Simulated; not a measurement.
In PBE in a plane-wave PAW code, Zr in the hexagonal phase (P6/mmm; Zr on 1a, Zr on 2d) relaxes to a = 5.043 Å, c = 3.149 Å.

Electronic character: metallic (no gap). Gap from PBE with spin–orbit coupling: none (metallic).

An equation-of-state fit gives a bulk modulus of 95.3 GPa.

This is a known high-pressure phase of the composition, computed here at zero pressure and temperature. Symmetry was held in the PBE relaxation; its stability against distortions is not shown here. No spin polarisation was allowed. Axis ratios of metals converge slowly with the k-mesh, so a and c are less sure than the volume. Scalar-relativistic: spin–orbit coupling is off unless named, which matters more the heavier the elements.

Potentials: the earlier of the program's two PAW sets.
